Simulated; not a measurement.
HfO2 in space group P4_2/nmc (No. 137; Hf on 2a, O on 4d) at seven volumes, PBEsol (plane waves, PAW), shape and atoms relaxed at each. One row is withheld.

```json
[
 {"V (Å³/atom)": "9.969", "P (GPa)": "23.90", "gap on the k-mesh (eV)": "4.36"},
 {"V (Å³/atom)": "10.298", "P (GPa)": "14.39", "gap on the k-mesh (eV)": "4.42"},
 {"V (Å³/atom)": "10.627", "P (GPa)": "6.50", "gap on the k-mesh (eV)": "4.49"},
 {"V (Å³/atom)": "10.955", "P (GPa)": "0.00", "gap on the k-mesh (eV)": "4.57"},
 {"V (Å³/atom)": "11.284", "P (GPa)": "-5.29", "gap on the k-mesh (eV)": "4.58"},
 {"V (Å³/atom)": "11.613", "P (GPa)": "?", "gap on the k-mesh (eV)": "?"},
 {"V (Å³/atom)": "11.941", "P (GPa)": "-12.81", "gap on the k-mesh (eV)": "4.63"}
]
```

Question: Fit the shown pressures and predict the withheld one.

Answer: P = (3/2)B₀(x^(7/2) − x^(5/2))[1 + (3/4)(B′ − 4)(x − 1)] with x = (V₀/V)^(2/3). Least squares on the six rows gives V₀ = 10.957 Å³/atom, B₀ = 192 GPa, B′ = 5.85. At V = 11.613, x = 0.9620 and P = -9.41 GPa. The run itself gave -9.52 GPa.

Question: Do the same for the gap.

Answer: A parabola in y = ln(V/V₀) gives E_g = 4.55 + (1.5)y + (-6)y² eV; at y = 0.0581 that is 4.61 eV. The run gave 4.60 eV.

This is a known high-temperature phase of the composition, computed here at zero temperature and at the pressures listed. The cell was relaxed with PBEsol under the symmetry of its start; its stability against distortions is not shown here. The run is not spin-polarised. Scalar-relativistic: spin–orbit coupling is off unless named, which matters more the heavier the elements.

Potentials: the later of the program's two PAW sets.
